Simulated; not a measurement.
In₂Co₃S₂, first-principles data

In2Co3S2:
```yaml
crystal:
  lattice:
    - [2.61817, 1.51160, 4.46016]
    - [-2.61817, 1.51160, 4.46016]
    - [0.00000, -3.02320, 4.46016]
  atoms:
    - { symbol: In, position: [0.50000, 0.50000, 0.50000] }
    - { symbol: In, position: [0.00000, 0.00000, 0.00000] }
    - { symbol: Co, position: [0.00000, 0.00000, 0.50000] }
    - { symbol: Co, position: [0.50000, 0.00000, 0.00000] }
    - { symbol: Co, position: [0.00000, 0.50000, 0.00000] }
    - { symbol: S, position: [0.72134, 0.72134, 0.72134] }
    - { symbol: S, position: [0.27866, 0.27866, 0.27866] }
```

Space group R-3m (No. 166); conventional cell a = 5.236 Å, b = 5.236 Å, c = 13.380 Å, α = 90.00°, β = 90.00°, γ = 120.00°.

Method: the unnamed program at the PBEsol level (PAW). Structure relaxed to zero pressure with the same functional. Other levels are named where they apply.

Cell and energy:

Volume per atom: 15.13 Å³
Density: 7.38 g/cm³
Formation energy from the elements (no fitted shifts): -38 kJ/mol of atoms

Electronic structure:

* **Electronic character**: metallic (no gap)
* **Density of states at the Fermi level**: 0.90 states/eV per atom (mean over ±0.08 eV)
* **Gap with spin–orbit coupling**: none (metallic)

Magnetism:

- Magnetic order: non-magnetic (starting moments vanished)

Mechanics:

- Bulk modulus (Birch–Murnaghan fit): 109 GPa
- Pressure derivative B′: 5.6
- Elastic constants (relaxed ions, GPa): C11 = 215, C12 = 76.2, C13 = 60.7, C14 = -10.9, C33 = 178, C44 = 51.1
- Mechanical stability: stable (all eigenvalues of C positive)
- Hill bulk and shear moduli: 111 and 60.1 GPa
- Young's modulus: 153 GPa
- Poisson's ratio: 0.27
- Debye temperature from the elastic constants: 382 K

Phonons:

Highest zone-centre frequency: 424 cm⁻¹
Zone-centre stability: no imaginary mode at Γ

The first step of the workflow began from a Materials Project structure, measured or hypothetical; the Crystallography Open Database files this formula in space group No. 166, but the cells were not matched. Its standing as an ambient phase is unchecked. The cell was relaxed with PBEsol under the symmetry of its start. The workflow began spin-polarised and lost its moments. As this level gives no gap, shear constants depend on the k-mesh and smearing (Fermi–Dirac, 0.1 eV here). As this level gives no gap, phonon frequencies hold no LO–TO term and depend on the k-mesh and smearing (Fermi–Dirac, 0.1 eV here). On the denser mesh and wider smearing of the elastic run this cell carries a stress of 0.3 GPa. The references are the lowest solids computed at this level, not always the standard phases. Spin–orbit coupling is left out wherever it is not named.

Potentials: the later of the program's two PAW sets.
